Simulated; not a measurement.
InGaP2:
Space group R3m, hexagonal axes (No. 160); a = b = 3.9991 Å, c = 19.6820 Å, α = β = 90.00°, γ = 120.00°

```csv
atom,site,symmetry,x,y,z
In,3a,3m,0.0000,0.0000,0.4993
Ga,3a,3m,0.0000,0.0000,0.9999
P,3a,3m,0.0000,0.0000,0.8806
P,3a,3m,0.0000,0.0000,0.3701
```
(The calculation used a cell of 4 atoms; values per cell refer to that cell.)

Relaxed with PBEsol.

Task: Decompose the optical modes at the zone centre into irreducible representations, and say which are infrared and Raman allowed.

Result: Point group 3m: Γ_opt = 3A1 + 3E. Infrared: A1, E. Raman: A1, E.

Task: Assign frequencies (DFPT, PBEsol (plane waves, PAW); without the LO–TO term).

Result: E 62, A1 195, E 314, A1 323, E 325, A1 352 cm⁻¹.

The first step of the workflow began from a Materials Project structure, measured or hypothetical; the Crystallography Open Database copy checked does not list it. With In and Ga taken as one species the cell has the higher symmetry F-43m, so it may be an ordered model of a mixed-site phase. Whether it is the stable phase at ambient conditions was not checked. The PBEsol relaxation kept the symmetry of its start; of distortions, only those at the zone centre were tested. Spin–orbit coupling is left out wherever it is not named.

Potentials: the later of the program's two PAW sets.
